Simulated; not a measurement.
Input file for the program:

Input:
```yaml
crystal:
  lattice:
    - [3.023437945, 0.0, 0.0]
    - [-1.5117189725, 2.6183740672, 0.0]
    - [0.0, 0.0, 13.4914351931]
  atoms:
    - { symbol: Al, position: [0.6666666667, 0.3333333333, 0.25] }
    - { symbol: Al, position: [0.3333333333, 0.6666666667, 0.75] }
    - { symbol: Mo, position: [0.6666666667, 0.3333333333, 0.9110425217] }
    - { symbol: Mo, position: [0.3333333333, 0.6666666667, 0.0889574783] }
    - { symbol: Mo, position: [0.3333333333, 0.6666666667, 0.4110425217] }
    - { symbol: Mo, position: [0.6666666667, 0.3333333333, 0.5889574783] }
    - { symbol: C, position: [0.0, 0.0, 0.0] }
    - { symbol: C, position: [0.0, 0.0, 0.5] }
kpoints:
  mp_grid: { grid: [15, 15, 3] }
basis: { xc_grid: 2 }
hamiltonian:
  xc: pbe
  pseudopotentials: { paw: { folder: ./paw }, kind: paw }
scf:
  occupations: { method: gaussian, width: 0.05 }
relax:
  f_tol: 0.01
  max_steps: 60
  cell: { stress_tol: 0.015 }
output: { eigenvalues: true }
```

Output (shortened):

```
Pseudopotential: Al, paw, valence charge 3
Pseudopotential: Mo, paw, valence charge 14
Pseudopotential: C, paw, valence charge 4
Functional definition: PBE
Crystal: 8 atoms, lattice volume = 106.805 Å³
Basis set: ecut = 420 eV, 2025 PW (Γ), exchange–correlation on 48×48×192 points (8 copies of the dense FFT grid, shifted against one another)
Bands: 43, of which v1, the nominal top of the filled ones, is band 35 counted from 1 (34 counted from 0)
Symmetry: 24 space group operations
Space group: P63/mmc (ITA 194), of the structure as read, at distance tolerance 4.7e-5 Å
k-points: 54 of 675
SCF iter   1: F=—  HF=-21410.171696 eV  |F-HF|=—  |Δ(HF+E_count)|=         —  Δρ=1.39e-1  dr2=3.52e1  ethr=3.10e-3  ⟨swp⟩=6.2  Hψ=8844  notcnv=0
preconditioner: auto → Kerker (q_TF=auto, 2.543 Å⁻¹)
SCF iter   2: F=—  HF=-21403.870454 eV  |F-HF|=—  |Δ(HF+E_count)|=    6.30e0  Δρ=6.06e-2  dr2=7.01e0  ethr=3.10e-3  ⟨swp⟩=3.0  Hψ=4973  notcnv=0  defer=100
SCF iter   3: F=—  HF=-21402.497766 eV  |F-HF|=—  |Δ(HF+E_count)|=    1.37e0  Δρ=1.18e-2  dr2=2.14e-1  ethr=3.10e-3  ⟨swp⟩=2.9  Hψ=4052  notcnv=0  defer=102
SCF iter   4: F=—  HF=-21402.482503 eV  |F-HF|=—  |Δ(HF+E_count)|=   1.53e-2  Δρ=1.50e-3  dr2=8.63e-3  ethr=3.06e-4  ⟨swp⟩=2.4  Hψ=3241  notcnv=0  defer=95
SCF iter   5: F=—  HF=-21402.481754 eV  |F-HF|=—  |Δ(HF+E_count)|=   7.50e-4  Δρ=5.26e-4  dr2=4.82e-4  ethr=1.23e-5  ⟨swp⟩=2.1  Hψ=2801  notcnv=0  defer=97
SCF iter   6: F=—  HF=-21402.481692 eV  |F-HF|=—  |Δ(HF+E_count)|=   6.16e-5  Δρ=1.17e-4  dr2=2.19e-5  ethr=6.88e-7  ⟨swp⟩=2.0  Hψ=3004  notcnv=0  defer=97
SCF iter   7: F=—  HF=-21402.481722 eV  |F-HF|=—  |Δ(HF+E_count)|=   3.02e-5  Δρ=2.48e-5  dr2=6.99e-7  ethr=3.13e-8  ⟨swp⟩=2.0  Hψ=3148  notcnv=0  defer=97
SCF iter   8: F=-21402.481722 eV  HF=-21402.481722 eV  |F-HF|=3.69e-8  |Δ(HF+E_count)|=   1.20e-7  Δρ=5.11e-6  dr2=5.34e-8  ethr=1.43e-10  ⟨swp⟩=11.2  Hψ=10639  notcnv=0
SCF 1 converged in 8 iterations: F = -21402.481722 eV  dr2 = 5.34e-8
relax step   1: F+E_penalty+E_count = -21402.48172196 eV  Δ(F+E_penalty+E_count) = +0.000e0 eV  max|allowed force component| = 2.243e-2 eV/Å  Δτ_max = 0.0000 Å  P = +0.007 GPa  Ω = 106.805 Å³  (8 SCF iters, dr2 threshold 1.00e-7 eV, accepted)
Crystal: 8 atoms, lattice volume = 106.726 Å³
Basis set: ecut = 420 eV, 2049 PW (Γ), exchange–correlation on 48×48×192 points (8 copies of the dense FFT grid, shifted against one another)
iter 1 solved again at ethr=2.86e-7 eV; its pass at ethr=3.10e-3 eV (dr2=2.00e-4 eV) is discarded
SCF iter   1: F=—  HF=-21402.481833 eV  |F-HF|=—  |Δ(HF+E_count)|=         —  Δρ=2.85e-4  dr2=1.99e-4  ethr=2.86e-7  ⟨swp⟩=2.0  Hψ=10080  notcnv=0
preconditioner: auto → Kerker (q_TF=auto, 2.543 Å⁻¹)
SCF iter   2: F=—  HF=-21402.481812 eV  |F-HF|=—  |Δ(HF+E_count)|=   2.12e-5  Δρ=1.61e-4  dr2=7.09e-5  ethr=2.85e-7  ⟨swp⟩=1.2  Hψ=2332  notcnv=0
SCF iter   3: F=—  HF=-21402.481829 eV  |F-HF|=—  |Δ(HF+E_count)|=   1.75e-5  Δρ=3.08e-5  dr2=5.80e-6  ethr=1.01e-7  ⟨swp⟩=1.9  Hψ=2731  notcnv=0
SCF iter   4: F=—  HF=-21402.481826 eV  |F-HF|=—  |Δ(HF+E_count)|=   3.35e-6  Δρ=1.28e-5  dr2=1.77e-7  ethr=8.28e-9  ⟨swp⟩=2.0  Hψ=2928  notcnv=0
iter 5 did not close the SCF: its close was put off for the readings that it lacked (scf_convergence_deferred on its scf_iter line)
SCF iter   5: F=-21402.481826 eV  HF=-21402.481826 eV  |F-HF|=1.34e-8  |Δ(HF+E_count)|=   4.86e-8  Δρ=3.86e-6  dr2=1.93e-8  ethr=2.52e-10  ⟨swp⟩=2.0  Hψ=3333  notcnv=0
SCF iter   6: F=-21402.481826 eV  HF=-21402.481826 eV  |F-HF|=4.80e-10  |Δ(HF+E_count)|=   3.85e-9  Δρ=8.01e-7  dr2=8.13e-10  ethr=2.76e-11  ⟨swp⟩=2.1  Hψ=7467  notcnv=0
SCF 2 converged in 6 iterations: F = -21402.481826 eV  dr2 = 8.13e-10
relax step   2: F+E_penalty+E_count = -21402.48182560 eV  Δ(F+E_penalty+E_count) = -1.036e-4 eV  max|allowed force component| = 1.043e-2 eV/Å  Δτ_max = 0.0018 Å  P = +0.073 GPa  Ω = 106.726 Å³  energy of the carried Pulay correction = +4.478e-5 eV  (6 SCF …
Crystal: 8 atoms, lattice volume = 106.784 Å³
iter 1 solved again at ethr=5.10e-8 eV; its pass at ethr=3.10e-3 eV (dr2=3.57e-5 eV) is discarded
SCF iter   1: F=—  HF=-21402.481820 eV  |F-HF|=—  |Δ(HF+E_count)|=         —  Δρ=1.14e-4  dr2=3.60e-5  ethr=5.10e-8  ⟨swp⟩=2.0  Hψ=10067  notcnv=0
preconditioner: auto → Kerker (q_TF=auto, 2.543 Å⁻¹)
SCF iter   2: F=—  HF=-21402.481846 eV  |F-HF|=—  |Δ(HF+E_count)|=   2.69e-5  Δρ=6.68e-5  dr2=1.32e-5  ethr=5.10e-8  ⟨swp⟩=1.4  Hψ=2343  notcnv=0
SCF iter   3: F=—  HF=-21402.481844 eV  |F-HF|=—  |Δ(HF+E_count)|=   2.33e-6  Δρ=1.34e-5  dr2=9.49e-7  ethr=1.88e-8  ⟨swp⟩=1.9  Hψ=2750  notcnv=0
SCF iter   4: F=—  HF=-21402.481844 eV  |F-HF|=—  |Δ(HF+E_count)|=   1.98e-7  Δρ=5.47e-6  dr2=7.69e-8  ethr=1.36e-9  ⟨swp⟩=2.0  Hψ=2833  notcnv=0
iter 5 did not close the SCF: its close was put off for the readings that it lacked (scf_convergence_deferred on its scf_iter line)
SCF iter   5: F=-21402.481844 eV  HF=-21402.481844 eV  |F-HF|=2.28e-9  |Δ(HF+E_count)|=   1.73e-8  Δρ=2.43e-6  dr2=4.89e-9  ethr=1.10e-10  ⟨swp⟩=2.0  Hψ=3348  notcnv=0
SCF iter   6: F=-21402.481844 eV  HF=-21402.481844 eV  |F-HF|=1.06e-10  |Δ(HF+E_count)|=  7.89e-10  Δρ=4.75e-7  dr2=2.19e-10  ethr=6.99e-12  ⟨swp⟩=2.0  Hψ=6464  notcnv=0
SCF 3 converged in 6 iterations: F = -21402.481844 eV  dr2 = 2.19e-10
relax step   3: F+E_penalty+E_count = -21402.48184394 eV  Δ(F+E_penalty+E_count) = -1.834e-5 eV  max|allowed force component| = 8.603e-6 eV/Å  Δτ_max = 0.0007 Å  P = -0.011 GPa  Ω = 106.784 Å³  energy of the carried Pulay correction = +1.156e-5 eV  (6 SCF …
Crystal: 8 atoms, lattice volume = 106.784 Å³
iter 1 solved again at ethr=9.66e-8 eV; its pass at ethr=3.10e-3 eV (dr2=6.76e-5 eV) is discarded
SCF iter   1: F=—  HF=-21402.481797 eV  |F-HF|=—  |Δ(HF+E_count)|=         —  Δρ=1.60e-5  dr2=7.56e-9  ethr=9.66e-8  ⟨swp⟩=3.1  Hψ=14229  notcnv=0
preconditioner: auto → Kerker (q_TF=auto, 2.543 Å⁻¹)
SCF iter   2: F=—  HF=-21402.481827 eV  |F-HF|=—  |Δ(HF+E_count)|=   3.07e-5  Δρ=8.13e-6  dr2=1.80e-9  ethr=1.08e-11  ⟨swp⟩=3.1  Hψ=5191  notcnv=0
SCF iter   3: F=—  HF=-21402.481827 eV  |F-HF|=—  |Δ(HF+E_count)|=   1.59e-7  Δρ=1.65e-6  dr2=1.03e-10  ethr=2.58e-12  ⟨swp⟩=1.0  Hψ=2322  notcnv=0
iter 4 did not close the SCF: its close was put off for the readings that it lacked (scf_convergence_deferred on its scf_iter line)
SCF iter   4: F=-21402.481827 eV  HF=-21402.481827 eV  |F-HF|=3.64e-12  |Δ(HF+E_count)|=   6.71e-9  Δρ=6.85e-8  dr2=2.34e-12  ethr=1.00e-12  ⟨swp⟩=1.0  Hψ=2322  notcnv=0
iter 5 did not close the SCF: its close was put off for the readings that it lacked (scf_convergence_deferred on its scf_iter line)
SCF iter   5: F=-21402.481827 eV  HF=-21402.481827 eV  |F-HF|=7.28e-12  |Δ(HF+E_count)|=  3.64e-12  Δρ=2.28e-8  dr2=6.18e-13  ethr=1.00e-12  ⟨swp⟩=1.0  Hψ=2322  notcnv=0
iter 6 did not close the SCF: its close was put off for the readings that it lacked (scf_convergence_deferred on its scf_iter line)
SCF iter   6: F=-21402.481827 eV  HF=-21402.481827 eV  |F-HF|=7.28e-12  |Δ(HF+E_count)|=  7.28e-12  Δρ=6.67e-9  dr2=6.74e-14  ethr=1.00e-12  ⟨swp⟩=1.0  Hψ=2322  notcnv=0
iter 7 did not close the SCF: its close was put off for the readings that it lacked (scf_convergence_deferred on its scf_iter line)
SCF iter   7: F=-21402.481827 eV  HF=-21402.481827 eV  |F-HF|=3.64e-12  |Δ(HF+E_count)|=    0.00e0  Δρ=1.08e-9  dr2=1.87e-15  ethr=1.00e-12  ⟨swp⟩=1.0  Hψ=2322  notcnv=0
SCF iter   8: F=-21402.481827 eV  HF=-21402.481827 eV  |F-HF|=3.64e-12  |Δ(HF+E_count)|=  3.64e-12  Δρ=8.23e-10  dr2=1.04e-15  ethr=1.00e-12  ⟨swp⟩=2.1  Hψ=5817  notcnv=0
SCF 4 converged in 8 iterations: F = -21402.481827 eV  dr2 = 1.04e-15
relax step   4: F+E_penalty+E_count = -21402.48182743 eV  Δ(F+E_penalty+E_count) = +1.651e-5 eV  max|allowed force component| = 1.114e-5 eV/Å  Δτ_max = 0.0000 Å  P = -0.012 GPa  Ω = 106.784 Å³  stress off target by 1.27e-2 GPa  SCF on the basis re-selected at …
basis re-selected at this cell: Δ(F+E_penalty+E_count) = +1.651e-5 eV, ΔP =  0.000 GPa vs the last step
the relaxation is at rest under the 24 symmetry operations that the run kept from its start: a minimum is not shown …
SCF converged after 8 iterations
Stability not checked: this state was not tested for a lower state beside it, because too few of the mixer's solves of this state at the end of the SCF gave a …
Free energy (F): -21402.481827 eV
Harris-Foulkes:  -21402.481827 eV  (|F-HF|=3.64e-12)
Internal energy: -21402.477259 eV  (E = F + TS)
E sigma→0 (E₀):  -21402.479543 eV
Entropy (-TS):   -0.004569 eV (-0.571 meV/atom)
Fermi energy:    16.402585 eV
--- Per-component energies (eV) ---
  E_band       = -374.588092
  E_kinetic    = 1909.242843
  E_local      = -5858.006714  (includes V_loc(G=0)·N_el)
  E_nonlocal   = 661.001537
  E_hartree    = 2314.529185
  E_xc         = -876.002516
  E_vxc        = -1055.574210  (∫ρ·V_xc dr)
  E_paw        = -13985.837641  (= ΣΔE_a)
  E_vpaw       = -660.310165  (= ΣTr[D̂ρ^β])
  E_aug_tail   = 0.000249  (compensation charges beyond the density's cutoff)
  E_ewald      = -5567.404202
  E_smearing   = -0.004569  (= −TS)
  E_closure    = 0.000000  (closes the sum)
  Σ components = -21402.481827   (vs F -21402.481827, Δ=0.00e0)
  [band-id]    e_kinetic+e_local+e_nonlocal+2·e_hartree+e_vxc+e_vpaw+e_augmentation_tail = -374.588092   (vs E_band -374.588092, Δ=2.70e-8)
--- Forces (eV/Å), atoms counted from 1 ---
  atom   1  Al     0.00000000     0.00000000     0.00000000
  atom   2  Al     0.00000000     0.00000000     0.00000000
  atom   3  Mo     0.00000000     0.00000000     0.00001114
  atom   4  Mo     0.00000000     0.00000000    -0.00001114
  atom   5  Mo     0.00000000     0.00000000     0.00001114
  atom   6  Mo     0.00000000     0.00000000    -0.00001114
  atom   7  C      0.00000000     0.00000000     0.00000000
  atom   8  C      0.00000000     0.00000000     0.00000000
  max |Σ_I F_I| component: 6.71e-17 eV/Å
--- Stress (GPa, compression-positive) ---
       -0.012666       0.000000       0.000000
        0.000000      -0.012666       0.000000
        0.000000       0.000000      -0.009357
  P = ⅓ Tr σ = -0.0116 GPa (-0.116 kbar)
--- Band table (eV; the first three rows and the last of 54) ---
  k-point 0: bands = ["-45.0314", "-45.0313", "-44.9597", "-44.9596", "-19.4186", "-19.4133", "-18.9109", "-18.9050", "-18.8579", "-18.8579", "-18.8578", "-18.8578", "-18.8037", "-18.8037", "-18.8035", "-18.8035", "3.4299", "3.5201", "7.4317", "8.1100", …
  k-point 1: bands = ["-45.0314", "-45.0313", "-44.9597", "-44.9596", "-19.4173", "-19.4147", "-18.9094", "-18.9065", "-18.8579", "-18.8579", "-18.8578", "-18.8578", "-18.8036", "-18.8036", "-18.8036", "-18.8036", "3.4517", "3.4967", "7.5579", "7.8734", …
  k-point 2: bands = ["-45.0277", "-45.0275", "-44.9573", "-44.9572", "-19.4119", "-19.4067", "-18.9244", "-18.9199", "-18.8726", "-18.8712", "-18.8669", "-18.8667", "-18.8269", "-18.8267", "-18.8069", "-18.8068", "3.4929", "3.5766", "7.5322", "8.1475", …
  k-point 53: bands = ["-44.9148", "-44.9148", "-44.9147", "-44.9147", "-19.3609", "-19.3607", "-19.3105", "-19.3105", "-19.3098", "-19.3098", "-19.1765", "-19.1764", "-18.9641", "-18.9641", "-18.9615", "-18.9615", "4.6182", "4.6190", "10.1820", "10.1820", …
--- Relaxed structure (3 steps of the walk, 3 accepted, 1 SCFs on fresh bases) ---
  F+E_penalty+E_count = -21402.48182743 eV   max|allowed force component| = 1.114e-5 eV/Å   (the final SCF, on the basis selected at the relaxed cell)
  cell:  # Å, volume = 106.7845 Å³
    - [3.0245341391480536, 0.0, 0.0]
    - [-1.5122670695740268, 2.6193233991155127, 0.0]
    - [1.3800070272436935e-19, 0.0, 13.479085665993022]
  atoms:
    - { symbol: Al, position: [0.6666666666666666, 0.3333333333333333, 0.24999999999999997] }
    - { symbol: Al, position: [0.3333333333333333, 0.6666666666666666, 0.7499999999999999] }
    - { symbol: Mo, position: [0.6666666666666666, 0.3333333333333333, 0.9109653976268762] }
    - { symbol: Mo, position: [0.3333333333333333, 0.6666666666666666, 0.08903460237312379] }
    - { symbol: Mo, position: [0.3333333333333333, 0.6666666666666666, 0.41096539762687617] }
    - { symbol: Mo, position: [0.6666666666666666, 0.3333333333333333, 0.5890346023731238] }
    - { symbol: C, position: [0.0, 0.0, 0.0] }
    - { symbol: C, position: [0.0, 0.0, 0.49999999999999994] }
```

Cost: very roughly 40 core-seconds on shared cores.

Space group P6_3/mmc. The start of the workflow was typed in or built on a structure type; neither database checked (COD, Materials Project) lists it. Whether it is the stable phase at ambient conditions was not checked. Symmetry was held in the PBE relaxation; whether a distortion lowers the energy is not shown. No spin polarisation was allowed. Scalar-relativistic: spin–orbit coupling is off unless named, which matters more the heavier the elements.

Potentials: the earlier of the program's two PAW sets.

The program is a plane-wave DFT code.
